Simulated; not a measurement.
Relaxed CoPdO$_{2}$ (delafossite type, space group R-3m):

```xyz
4
Lattice="1.4074 0.8126 5.8774 -1.4074 0.8126 5.8774 0.0000 -1.6252 5.8774" Properties=species:S:1:pos:R:3 pbc="T T T"
Pd     0.0000     0.0000     0.0000
Co     0.0000     0.0000     8.8161
O      0.0000     0.0000     1.9853
O      0.0000     0.0000    15.6470
```

Computed with PBEsol (plane waves to 420 eV, PAW, scalar-relativistic). k mesh 13×13×13 (Γ-centred), Fermi-Dirac smearing 0.05 eV. With partly filled bands, energies and forces of such displacements shift with the k mesh and the smearing. CoPdO2 is run without spin polarisation and with no Hubbard U. CoPdO2 was placed on the delafossite prototype; in this space group it isn't among the measured cells at hand, so whether it has been observed is unchecked. CoPdO2 was relaxed with its symmetry unable to fall.

One atom of the cell was then moved (with its periodic images), all else fixed, and the forces (eV/Å) came out as:

| atom | Fx | Fy | Fz |
|---|---|---|---|
| Pd1 | 0.000 | 0.864 | 0.970 |
| Co2 | 0.000 | 10.923 | 6.506 |
| O3 | 0.000 | -11.797 | -8.297 |
| O4 | 0.000 | 0.010 | 0.822 |

Q: Which atom was moved, and by which vector (Å)?

A: O3, by (0.00, 0.33, 0.19), 0.38 Å in all.

(A displaced cell: forces are minus the slopes of the energy, force constants its curvatures, and phonons follow from these.)
